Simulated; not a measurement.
RbCl (rock salt), conventional cell a = b = c = 6.614 Å, α = β = γ = 90.00°. The calculation uses the primitive cell of 2 atoms, to which meshes and values per cell refer.

This relaxed cell (volume V₀) is scaled evenly in all directions, its shape held. Symmetry pins the atoms to their sites.

These are r2SCAN (plane waves to 500 eV, PAW, scalar-relativistic) values and carry that method's errors. k mesh 9×9×9 (Γ-centred), Fermi-Dirac smearing 0.05 eV. Energies are smeared free energies. RbCl was relaxed with its symmetry unable to fall. ΔE is measured from the relaxed starting cell.

```
V (Å³/atom)  ΔE (meV/atom)
-----------  -------------
32.547                23.5
33.150                15.8
33.753                 9.8
34.355                 5.3
34.958                 2.3
35.561                 0.6
36.164                 0.0
36.766                 0.5
37.369                 1.9
37.972                 4.2
38.575                 7.3
39.177                11.0
39.780                15.4
```

**Question.** What bulk modulus B₀ follows from a third-order Birch-Murnaghan fit?

**Answer.** 16.7 GPa.

**Question.** What is the fitted pressure derivative B₀′?

**Answer.** 5.1.

(Under strain, the slope of the energy per volume gives the stress and its curvature an elastic modulus.)
